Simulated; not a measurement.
An input:

Input:
```yaml
crystal:
  lattice:
    - [0.0, 2.9018098141, 2.9018098141]
    - [2.9018098141, 0.0, 2.9018098141]
    - [2.9018098141, 2.9018098141, 0.0]
  atoms:
    - { symbol: Cu, position: [0.75, 0.75, 0.75] }
    - { symbol: Cu, position: [0.5, 0.5, 0.5] }
    - { symbol: Se, position: [0.0, 0.0, 0.0] }
kpoints:
  mp_grid: { grid: [12, 12, 12] }
  band_path:
    path:
      - [[0.0, 0.0, 0.0], [0.5, 0.0, 0.5], [0.625, 0.25, 0.625]]  # Γ-X-U
      - [[0.375, 0.375, 0.75], [0.0, 0.0, 0.0], [0.5, 0.5, 0.5], [0.5, 0.25, 0.75], [0.5, 0.0, 0.5]]  # K-Γ-L-W-X
    npoints: 18
basis: { xc_grid: 2 }
hamiltonian:
  xc: pbe
  pseudopotentials: { kind: paw }
scf:
  n_extra_bands: 8
  convergence: { dr2_threshold: 0.0000000001 }
  occupations: { method: gaussian, width: 0.05 }
checkpoint: { write: metal.run }
output:
  forces: true
  stress: true
  eigenvalues: true
  cutoff_correction: 700 eV
  dos:
    e_range: [-15.0, 12.0]
    de: 0.05
    nscf_kmesh: { grid: [19, 19, 19] }
    projected: { site_lists: { cell: [Cu, Se] } }
```

**Question.** How many symmetry operations and irreducible k-points will the run report?

**Answer.** 24 operations, 72 of 1728 k-points.

**Question.** With a cutoff of 420 eV, how many plane waves at Γ?

**Answer.** 941.

It took around 40 core-seconds (rough) on shared server cores.

Space group F-43m. The workflow started from an entry of the Crystallography Open Database (COD). Whether it is the stable phase at ambient conditions was not checked. The cell was relaxed with PBE under the symmetry of its start; its stability against distortions is not shown here. No spin polarisation was allowed.

Potentials: the later of the program's two PAW sets.

The program is a plane-wave DFT code.
